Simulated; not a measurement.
## Sb2Se3, one structure, two calculations

Cell: a structure deposited in the COD, its atoms then relaxed with PBE in this cell.

```cif
data_Sb2Se3
_symmetry_space_group_name_H-M 'Pnma'
_symmetry_Int_Tables_number 62
_cell_length_a 11.7700
_cell_length_b 3.9620
_cell_length_c 11.6200
_cell_angle_alpha 90.000
_cell_angle_beta 90.000
_cell_angle_gamma 90.000
loop_
_atom_site_label
_atom_site_type_symbol
_atom_site_symmetry_multiplicity
_atom_site_Wyckoff_symbol
_atom_site_fract_x
_atom_site_fract_y
_atom_site_fract_z
Sb1 Sb 4 c 0.0256 0.2500 0.3284
Sb5 Sb 4 c 0.1488 0.7500 0.0391
Se9 Se 4 c 0.0554 0.2500 0.8689
Se13 Se 4 c 0.1289 0.7500 0.4475
Se17 Se 4 c 0.2152 0.2500 0.1958
```

One atom of each set is listed.

First run. Computed with an electronic-structure code: DFT, PBE, plane waves and PAW, scalar-relativistic, 420 eV cutoff, Γ-centred 3×7×3 k-points, Fermi–Dirac smearing 0.02 eV.

```csv
site,V_zz (10²¹ V/m²),η
Sb1,-10.43,0.50
Sb5,-13.74,0.02
Se9,15.27,0.95
Se13,-26.4,0.12
Se17,7.57,0.55
```

Second run. The same atoms and settings, except that the cutoff is 550 eV.

(1) Given the first result, estimate the second.

## Answers

(1) 

| site | V_zz | η | change of V_zz |
| --- | --- | --- | --- |
| Sb1 | -10.42 | 0.50 | +0.01 |
| Sb5 | -13.75 | 0.02 | -0.01 |
| Se9 | 15.26 | 0.95 | -0.01 |
| Se13 | -26.4 | 0.12 | 0.00 |
| Se17 | 7.57 | 0.55 | 0.00 |

No V_zz moves by more than 0.01.

Without spin–orbit coupling (the program notes it for Sb) the gradients can shift by some per cent, and by up to a factor of two, as the program warns. With these PAW files V_zz is typically within 2 to 3 % of all-electron values, but misses above 10 % occur on Sb.

Run times: of two timed runs behind this (inputs of 20 atoms), the shorter took 75 s of wall time and the longer 2.8 min, on 2 threads of Intel Xeon Platinum 8488C (Sapphire Rapids). Launch command: `dft run input.yaml --threads 2 --pin off --max-ram 5120MiB --backend cpu --events-out ev --progress --plain --runs-dir out`. The hosts were shared, so the times are rough. The program was a development build.
